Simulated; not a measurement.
# F started in the widest void in zincblende InAs, 65 atoms, charge −1

Computed with DFT, PBEsol, PAW, plane waves.

Command:

```sh
dft run in.yaml --threads 4 --pin off --max-ram 42750MiB --runs-dir r --events-out ev --progress --plain --backend cuda --devices 0, --max-vram 37GiB
```

The input less its lattice and atoms:

```yaml
crystal:
  symmetry: { detect: false }
kpoints:
  mp_grid: { grid: [1, 1, 1], shift: [0.25, 0.25, 0.25] }
hamiltonian:
  xc: pbesol
total_charge: -1
scf:
  occupations: { method: fermi_dirac, width: 0.01 }
relax:
  f_tol: 0.03
  max_steps: 80
  escape_saddle: false
  adjacent_minimum: "off"
output:
  forces: true
  eigenvalues: true
  populations: true
  charged_corrections: { epsilon: 15.1 }
```

Start:

```
In As F
1.0
    12.17468    0.00000    0.00000
     0.00000   12.17468    0.00000
     0.00000    0.00000   12.17468
In As F
32 32 1
Direct
  0.00259 0.00144 0.99715
  0.00019 0.00011 0.50033
  0.00118 0.49634 0.99969
  0.99626 0.50006 0.50219
  0.49949 0.99792 0.00123
  0.50180 0.00080 0.50146
  0.50279 0.50211 0.99970
  0.49827 0.50222 0.49967
  0.24785 0.24660 0.99854
  0.25100 0.24761 0.49929
  0.24686 0.74958 0.00067
  0.25003 0.74930 0.49889
  0.75172 0.25043 0.99862
  0.75338 0.25078 0.50102
  0.74812 0.75002 0.99978
  0.75064 0.75056 0.50300
  0.24919 0.00084 0.25078
  0.25163 0.00138 0.74848
  0.24986 0.49933 0.25028
  0.25245 0.50091 0.75001
  0.75030 0.00333 0.25191
  0.74830 0.99970 0.74859
  0.74743 0.50037 0.25451
  0.75229 0.49797 0.74798
  0.99908 0.24880 0.24972
  0.99774 0.25088 0.75185
  0.00053 0.74969 0.25115
  0.00075 0.75019 0.74959
  0.49703 0.24876 0.25210
  0.50126 0.24744 0.74964
  0.50238 0.74845 0.24954
  0.50009 0.75088 0.75201
  0.12625 0.12533 0.12540
  0.12535 0.12477 0.62409
  0.12692 0.62675 0.12365
  0.12510 0.62854 0.62346
  0.62759 0.12413 0.12247
  0.62540 0.11953 0.62442
  0.62265 0.62221 0.12375
  0.62685 0.62626 0.62533
  0.37579 0.37642 0.12516
  0.37566 0.37586 0.62677
  0.37823 0.87226 0.12256
  0.37790 0.87361 0.62851
  0.87555 0.37461 0.12587
  0.87553 0.37186 0.62255
  0.87263 0.87652 0.12401
  0.87602 0.87289 0.62705
  0.37471 0.12497 0.37381
  0.37653 0.12754 0.87602
  0.37486 0.62437 0.37529
  0.37417 0.62333 0.87459
  0.87331 0.12595 0.37492
  0.87498 0.12351 0.87288
  0.87413 0.62399 0.37581
  0.87508 0.62449 0.87638
  0.12843 0.37443 0.37491
  0.12631 0.37403 0.87376
  0.12657 0.87325 0.37638
  0.12451 0.87591 0.87748
  0.62504 0.37496 0.37503
  0.62503 0.37416 0.87988
  0.62561 0.87362 0.37715
  0.62190 0.87557 0.87522
  0.49991 0.50275 0.75046
```

Steps:

```
 step  energy less the first (eV)  largest force component (eV/Å)
start                       0.000                           0.690
    1                      -0.158                           0.670
    2                      -0.526                           0.067
    3                      -0.531                           0.019
```

A structure on the way, about -0.53 eV from the start:

```
In As F
1.0
    12.17468    0.00000    0.00000
     0.00000   12.17468    0.00000
     0.00000    0.00000   12.17468
In As F
32 32 1
Direct
  0.00032 0.99949 0.99991
  0.00036 0.99934 0.50025
  0.00051 0.50001 0.99947
  0.00049 0.49980 0.50085
  0.50034 0.99988 0.99959
  0.50085 0.00048 0.50129
  0.50087 0.49968 0.99489
  0.50051 0.49955 0.50674
  0.24995 0.24985 0.00014
  0.24705 0.24686 0.49749
  0.24837 0.75195 0.00281
  0.24990 0.74928 0.50029
  0.75308 0.24760 0.00276
  0.75051 0.24985 0.50060
  0.75082 0.74933 0.99994
  0.75292 0.75215 0.49751
  0.25063 0.99989 0.25052
  0.25113 0.99981 0.74989
  0.25124 0.50005 0.25044
  0.25707 0.49964 0.75004
  0.75048 0.00016 0.25053
  0.74925 0.00031 0.75023
  0.74939 0.49950 0.25060
  0.74356 0.49960 0.75012
  0.00044 0.24949 0.24990
  0.00008 0.25091 0.75062
  0.99998 0.74989 0.25031
  0.00021 0.74896 0.75023
  0.50040 0.25052 0.25056
  0.49966 0.25627 0.75042
  0.50010 0.74964 0.25036
  0.49985 0.74409 0.75016
  0.12544 0.12427 0.12504
  0.12389 0.12392 0.62564
  0.12423 0.62473 0.12596
  0.12639 0.62373 0.62616
  0.62513 0.12421 0.12589
  0.62426 0.12656 0.62663
  0.62446 0.62432 0.12438
  0.62942 0.62944 0.62133
  0.37599 0.37517 0.12397
  0.37044 0.37024 0.62045
  0.37538 0.87573 0.12598
  0.37607 0.87342 0.62537
  0.87615 0.37534 0.12609
  0.87395 0.37614 0.62617
  0.87520 0.87487 0.12510
  0.87581 0.87548 0.62558
  0.37529 0.12413 0.37442
  0.37603 0.12587 0.87441
  0.37663 0.62388 0.37654
  0.37180 0.62857 0.87983
  0.87546 0.12485 0.37532
  0.87591 0.12370 0.87536
  0.87613 0.62444 0.37416
  0.87386 0.62323 0.87390
  0.12444 0.37477 0.37383
  0.12668 0.37597 0.87441
  0.12530 0.87444 0.37499
  0.12487 0.87503 0.87496
  0.62443 0.37546 0.37654
  0.62913 0.37056 0.87974
  0.62514 0.87574 0.37424
  0.62430 0.87332 0.87454
  0.49906 0.49782 0.74795
```

End:

```xyz
65
Lattice="12.1747 0.0000 0.0000 0.0000 12.1747 0.0000 0.0000 0.0000 12.1747" Properties=species:S:1:pos:R:3 pbc="T T T"
In    0.0041   12.1688   12.1723
In    0.0055   12.1704    6.0929
In    0.0048    6.0855   12.1679
In    0.0065    6.0882    6.1028
In    6.0921   12.1718   12.1678
In    6.0970    0.0002    6.1040
In    6.0948    6.0836   12.1030
In    6.0923    6.0842    6.1769
In    3.0477    3.0426    0.0039
In    3.0101    3.0063    6.0573
In    3.0195    9.1559    0.0322
In    3.0473    9.1264    6.0921
In    9.1670    3.0110    0.0342
In    9.1373    3.0420    6.0930
In    9.1327    9.1231   12.1730
In    9.1666    9.1589    6.0593
In    3.0514   12.1734    3.0486
In    3.0590   12.1745    9.1362
In    3.0601    6.0891    3.0497
In    3.1353    6.0838    9.1330
In    9.1307   12.1729    3.0467
In    9.1233   12.1734    9.1339
In    9.1239    6.0828    3.0481
In    9.0486    6.0845    9.1318
In    0.0045    3.0418    3.0460
In    0.0041    3.0550    9.1390
In    0.0013    9.1262    3.0450
In    0.0014    9.1194    9.1339
In    6.0929    3.0528    3.0492
In    6.0866    3.1269    9.1353
In    6.0888    9.1213    3.0469
In    6.0883    9.0529    9.1330
As    1.5230    1.5155    1.5241
As    1.5132    1.5099    7.6158
As    1.5153    7.6036    1.5331
As    1.5425    7.5973    7.6263
As    7.6087    1.5098    1.5332
As    7.6028    1.5382    7.6267
As    7.5992    7.5939    1.5111
As    7.6654    7.6643    7.5623
As    4.5797    4.5743    1.5103
As    4.5113    4.5057    7.5537
As    4.5694   10.6603    1.5332
As    4.5787   10.6361    7.6217
As   10.6667    4.5647    1.5346
As   10.6404    4.5759    7.6241
As   10.6532   10.6492    1.5217
As   10.6650   10.6610    7.6136
As    4.5711    1.5097    4.5612
As    4.5809    1.5355   10.6469
As    4.5830    7.5966    4.5863
As    4.5243    7.6574   10.7097
As   10.6571    1.5162    4.5668
As   10.6653    1.5078   10.6525
As   10.6652    7.6022    4.5581
As   10.6383    7.5897   10.6400
As    1.5151    4.5647    4.5581
As    1.5440    4.5759   10.6467
As    1.5239   10.6487    4.5658
As    1.5166   10.6559   10.6508
As    7.6032    4.5739    4.5866
As    7.6661    4.5120   10.7103
As    7.6096   10.6586    4.5582
As    7.5987   10.6335   10.6417
F     6.0619    6.0490    9.0959
```

The calculation finished and met its thresholds.

Time: 9.8 s of wall time on one NVIDIA H100 with 4 processor threads, on a host shared with other runs; peak host memory 1.6 GiB.

How much energy did the relaxation gain, and which atom moved most?

0.53 eV in 3 steps, from a start with small random displacements (neighbours that lie too close to an added atom are first pushed off); atom 42 (As) moved 0.12 Å, the median atom 0.04 Å (drift of the whole cell removed).

The one k point has no symmetry partners, which can distort the end along one axis.
